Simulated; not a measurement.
A relaxation computed with an electronic-structure code, from input to last step.

```yaml
crystal:
  lattice:
    - [3.8003284929, 0.0, 0.0]
    - [-1.9001642465, 3.2911810176, 0.0]
    - [0.0, 0.0, 6.2777594851]
  atoms:
    - { symbol: Pb, position: [0.6666666667, 0.3333333333, 0.874546342] }
    - { symbol: Pb, position: [0.3333333333, 0.6666666667, 0.374546342] }
    - { symbol: C, position: [0.6666666667, 0.3333333333, 0.500452658] }
    - { symbol: C, position: [0.3333333333, 0.6666666667, 0.000452658] }
basis:
  ecutwfc: 420
kpoints:
  mp_grid: { grid: [12, 12, 8] }
hamiltonian:
  xc: pbesol
scf:
  occupations: { method: gaussian, width: 0.1 }
output:
  forces: true
  stress: true
  eigenvalues: true
relax:
  adjacent_minimum: "off"
  f_tol: 0.01
  max_steps: 60
  cell: { stress_tol: 0.1 }
```

```bash
dft run input.yaml --threads 1 --pin off --max-ram 2560MiB --backend cpu --events-out ev --progress --plain --runs-dir out
```

Method: DFT PBEsol, scalar-relativistic, plane waves, PAW.

Of 6 frames 6 are shown, positions in Å and forces in eV/Å; the SCF threshold varies from step to step. Steps run on the plane waves of an earlier cell, with a Pulay correction in the pressure. The basis is chosen afresh for the last frame, the zero of the energies, and at times for earlier ones too; energy and pressure step there, also at an unchanged geometry.

```xyz
4
Lattice="3.8003 0.0000 0.0000 -1.9002 3.2912 0.0000 0.0000 0.0000 6.2778" Properties=species:S:1:pos:R:3:forces:R:3 pbc="T T T" step=1 free_energy_over_end_meV_per_atom=27.08 pressure_GPa=-5.82
Pb    1.9002    1.0971    5.4902    0.0000    0.0000    0.0546
Pb    0.0000    2.1941    2.3513    0.0000    0.0000    0.0546
C     1.9002    1.0971    3.1417    0.0000    0.0000   -0.0546
C     0.0000    2.1941    0.0028    0.0000    0.0000   -0.0546
4
Lattice="3.7001 0.0000 0.0000 -1.8501 3.2044 0.0000 0.0000 0.0000 5.9948" Properties=species:S:1:pos:R:3:forces:R:3 pbc="T T T" step=2 free_energy_over_end_meV_per_atom=4.01 pressure_GPa=2.96
Pb    1.8501    1.0681    5.2545    0.0000    0.0000   -0.0410
Pb    0.0000    2.1363    2.2571    0.0000    0.0000   -0.0410
C     1.8501    1.0681    2.9883    0.0000    0.0000    0.0410
C     0.0000    2.1363   -0.0091    0.0000    0.0000    0.0410
4
Lattice="3.7208 0.0000 0.0000 -1.8604 3.2223 0.0000 0.0000 0.0000 6.1189" Properties=species:S:1:pos:R:3:forces:R:3 pbc="T T T" step=3 free_energy_over_end_meV_per_atom=-0.76 pressure_GPa=-0.32
Pb    1.8604    1.0741    5.3542    0.0000    0.0000    0.0042
Pb    0.0000    2.1482    2.2948    0.0000    0.0000    0.0042
C     1.8604    1.0741    3.0593    0.0000    0.0000   -0.0042
C     0.0000    2.1482   -0.0002    0.0000    0.0000   -0.0042
4
Lattice="3.7220 0.0000 0.0000 -1.8610 3.2233 0.0000 0.0000 0.0000 6.0948" Properties=species:S:1:pos:R:3:forces:R:3 pbc="T T T" step=4 free_energy_over_end_meV_per_atom=-0.95 pressure_GPa=0.00
Pb    1.8610    1.0744    5.3340    0.0000    0.0000    0.0204
Pb    0.0000    2.1489    2.2866    0.0000    0.0000    0.0204
C     1.8610    1.0744    3.0463    0.0000    0.0000   -0.0204
C     0.0000    2.1489   -0.0011    0.0000    0.0000   -0.0204
4
Lattice="3.7210 0.0000 0.0000 -1.8605 3.2225 0.0000 0.0000 0.0000 6.0977" Properties=species:S:1:pos:R:3:forces:R:3 pbc="T T T" step=5 free_energy_over_end_meV_per_atom=-0.97 pressure_GPa=0.00
Pb    1.8605    1.0742    5.3370    0.0000    0.0000    0.0066
Pb    0.0000    2.1483    2.2882    0.0000    0.0000    0.0066
C     1.8605    1.0742    3.0473    0.0000    0.0000   -0.0066
C     0.0000    2.1483   -0.0015    0.0000    0.0000   -0.0066
4
Lattice="3.7210 0.0000 0.0000 -1.8605 3.2225 0.0000 0.0000 0.0000 6.0977" Properties=species:S:1:pos:R:3:forces:R:3 pbc="T T T" step=6 free_energy_over_end_meV_per_atom=0.00 pressure_GPa=-0.07
Pb    1.8605    1.0742    5.3370    0.0000    0.0000    0.0067
Pb    0.0000    2.1483    2.2882    0.0000    0.0000    0.0067
C     1.8605    1.0742    3.0473    0.0000    0.0000   -0.0067
C     0.0000    2.1483   -0.0015    0.0000    0.0000   -0.0067
```

The run took 3.7 min on 1 thread of Intel(R) Xeon(R) Processor @ 2.50GHz (Skylake/Cascade Lake), on a shared host, peak memory 0.5 GiB.

Spin–orbit coupling is left out, which can shift energies with elements as heavy as these.